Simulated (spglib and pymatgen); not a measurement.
PbClF in P4/nmm

Space group P4/nmm, origin choice 1 (No. 129); a = b = 4.1092 Å, c = 7.2390 Å, α = β = γ = 90.00°

```json
[
 {"atom": "Pb", "site": "2c", "symmetry": "4mm", "x": "0.5000", "y": "0.0000", "z": "0.2051"},
 {"atom": "Cl", "site": "2c", "symmetry": "4mm", "x": "0.0000", "y": "0.5000", "z": "0.3511"},
 {"atom": "F", "site": "2a", "symmetry": "-4m2", "x": "0.0000", "y": "0.0000", "z": "0.0000"}
]
```

### Question
Do the factor-group analysis of the Γ-point phonons.

### Answer
Point group 4/mmm, 6 atoms in the primitive cell, 18 modes. Γ = 2A1g + B1g + 3Eg + 3A2u + 3Eu. Acoustic: A2u + Eu. IR active: 2A2u + 2Eu. Raman active: 2A1g + B1g + 3Eg. Silent: none. (Labels as in phonopy's character tables, standard setting.)

### Question
Which tensor components does the point group allow?

### Answer
| Property | Value |
|---|---|
| Point group | 4/mmm |
| Centre of inversion | yes |
| Chiral (Sohncke) group | no |
| Spontaneous polarisation | forbidden |
| Dielectric tensor | 2 independent; non-zero ε11, ε22, ε33 |
| Piezoelectric tensor | all zero |
| Elastic tensor | 6 independent; non-zero C11, C12, C13, C22, C23, C33, C44, C55, C66 |

(Cartesian frame: a along x, b in the xy plane; Voigt indices.)

Coordinates from mp-22964 of the Materials Project (computed, not measured). Analysis: spglib and pymatgen, 0.01 Å.
